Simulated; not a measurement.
Starting cell, ZrSe$_{2}$ (CdI2 type):

```xyz
3
Lattice="3.7885 0.0000 0.0000 -1.8943 3.2810 0.0000 0.0000 0.0000 6.1821" Properties=species:S:1:pos:R:3 pbc="T T T"
Zr     0.0000     0.0000     0.0000
Se     0.0000     2.1873     1.5685
Se     1.8943     1.0937     4.6136
```

In this cell atom 1 (Zr, nearest neighbour Se at 2.692 Å; its periodic images, 3.8 Å or more away, move with it) is moved by s along Cartesian z, unit vector (0.000, 0.000, 1.000); all other atoms and the cell stay fixed.

Level of theory: r2SCAN+rVV10 (plane waves to 500 eV, PAW, scalar-relativistic). k mesh 8×8×5 (Γ-centred), Fermi-Dirac smearing 0.05 eV. Energies are smeared free energies. ZrSe2 is run without spin polarisation. ZrSe2 was relaxed with its symmetry unable to fall. The zero of ΔE is the undisplaced structure.

```tsv
s (Å)	ΔE (meV/cell)
-0.270	493
-0.216	withheld
-0.162	177
-0.108	79
-0.054	20
0.000	0
0.054	20
0.108	79
0.162	177
0.216	withheld
0.270	493
```

### Question
Fit an even polynomial form (powers 2, 4) to the given rows and predict ΔE at s = 0.216.

### Answer
Least squares on the 9 given rows: ΔE = (6747)·s² + (211.4)·s⁴, in meV/cell with s in Å; root-mean-square residual 0.2 meV/cell. At 0.216 the fit gives 315 meV/cell; the calculation gives 315 meV/cell, the same to the digits shown. The quadratic term alone would give 315 meV/cell.

(For displaced atoms, the force is minus the slope of the energy, and its curvature is a force constant, which sets phonon frequencies.)
